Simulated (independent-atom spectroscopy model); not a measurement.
Electron backscattering and penetration of LaGe₂Pd₂

Material: LaGe₂Pd₂, density 8.476 g/cm³ (from a DFT-relaxed cell). Simulated by single-scattering Monte Carlo in a thick homogeneous target (6000 tracks per energy, so values carry statistical noise): Dirac partial-wave elastic cross sections of free atoms and continuous slowing down by the Joy-Luo formula, without straggling or secondary electrons. Tracks are followed down to 3 % of the beam energy or 100 eV, whichever is larger.

Input settings:

```yaml
task: "sem"
elements: ["La", "Ge", "Pd"]
counts: [1, 2, 2]
density: 8.476   # g/cm^3
beam_energy: [2, 15, 30]   # keV
tilt: 0   # deg
```

Beam tilt 0° from the normal.

```csv
beam (keV),backscatter coefficient,mean exit energy / beam energy,depth holding 99 % of tracks (nm),median deposition depth (nm),radius holding 90 % of exits (nm)
2,0.37,0.72,36,10,16
15,0.37,0.73,690,210,380
30,0.39,0.74,2200,640,1200
```

Run: 1.5 s of CPU time on 1 thread of Intel(R) Xeon(R) Processor @ 2.60GHz (shared host), peak memory 0.87 GiB.
